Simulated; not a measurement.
## antiNiAs-structured RaSe

Level of theory: DFT, PBEsol, scalar-relativistic, no spin polarisation; plane waves to 600 eV with PAW datasets, 6×6×4 k-mesh, Gaussian smearing of 0.05 eV; PAW files: the program's generated set soft_2.

```xyz
4
Lattice="4.6224 0.0000 0.0000 -2.3112 4.0031 0.0000 0.0000 0.0000 8.1543" Properties=species:S:1:pos:R:3 pbc="T T T"
Ra    0.0000    2.6687    2.0386
Ra    2.3112    1.3344    6.1157
Se    0.0000    0.0000    0.0000
Se    0.0000    0.0000    4.0771
```

This is a trial structure: the heavier alkaline earths' oxides and chalcogenides take the rock-salt structure.

The cell above was scaled in volume, and shape and atoms were relaxed at each volume within its symmetry. Energies are counted from the cell above.

Cell and atoms are those of this level's equilibrium.

| V (Å³/atom) | ΔE (meV/atom) | P (GPa) | gap on the mesh (eV) |
| --- | --- | --- | --- |
| 36.21 | 7.3 | 1.59 | 1.74 |
| 36.97 | 1.8 | 0.77 | 1.71 |
| 37.72 | 0.0 | 0.00 | 1.66 |
| 38.48 | 1.6 | -0.67 | 1.60 |
| 39.23 | 6.2 | -1.29 | 1.56 |

What do the points give for the equilibrium volume, the bulk modulus and its pressure derivative (third-order Birch–Murnaghan)?

V0 = 37.73 Å³/atom, B0 = 36 GPa, B0′ = 4.0.

B0·V0 = 35.7 GPa × 37.73 Å³ = 8.41 eV/atom sets the scale: near the minimum ΔE ≈ ½ B0 V0 x², with x = V/V0 − 1, and a pressure of 0.4 GPa squeezes the volume by about 1 %. At the ends of the curve: x = −4.0 % predicts 6.8 meV/atom and the run gives 7.3; x = +4.0 % predicts 6.7 meV/atom and the run gives 6.2. The curve is steeper than the parabola on the compressed side and flatter on the expanded side: the bulk modulus rises with pressure.

Kohn–Sham gaps of semilocal functionals lie under measured ones, often by a third or more. No spin–orbit coupling, a notable omission for heavy elements.

Wall-clock times with 4 atoms in the input, where recorded: PBEsol fixed-volume relaxation (4 runs), 8.7 to 13 s each; PBEsol single point, 25 s. They ran on 4 threads of Arm Neoverse V2. Launch command: `dft run input.yaml --threads 4 --pin off --max-ram 4096MiB --backend cpu --events-out ev --progress --plain --runs-dir out`. The times give a sense of scale, and aren't a controlled comparison. The hosts were shared, so the times are rough. The program was a development build.
